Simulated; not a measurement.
Data:

ZnO:
```yaml
crystal:
  lattice:
    - [3.23124, 0.00000, 0.00000]
    - [-1.61562, 2.79833, 0.00000]
    - [0.00000, 0.00000, 5.21507]
  atoms:
    - { symbol: Zn, position: [0.66667, 0.33333, 0.50064] }
    - { symbol: Zn, position: [0.33333, 0.66667, 0.00064] }
    - { symbol: O, position: [0.66667, 0.33333, 0.87967] }
    - { symbol: O, position: [0.33333, 0.66667, 0.37967] }
```

This is the PBEsol-relaxed structure. Cartesian axes are those of the cell as given.

Task: All from DFT-PBEsol with PAW potentials, unless another level is named. Give the Hill bulk and shear moduli.

Result: 145 and 40.4 GPa.

Task: Predict the elastic constants (relaxed ions, GPa).

Result: C11 = 202, C12 = 124, C13 = 109, C33 = 216, C44 = 36.1.

Space group P6_3mc (wurtzite). The PBEsol relaxation kept the symmetry of its start.

Potentials: the earlier of the program's two PAW sets. The files were generated under PBE; for other functionals the program regenerates the frozen cores, and for LDA and PBEsol the local potential too.
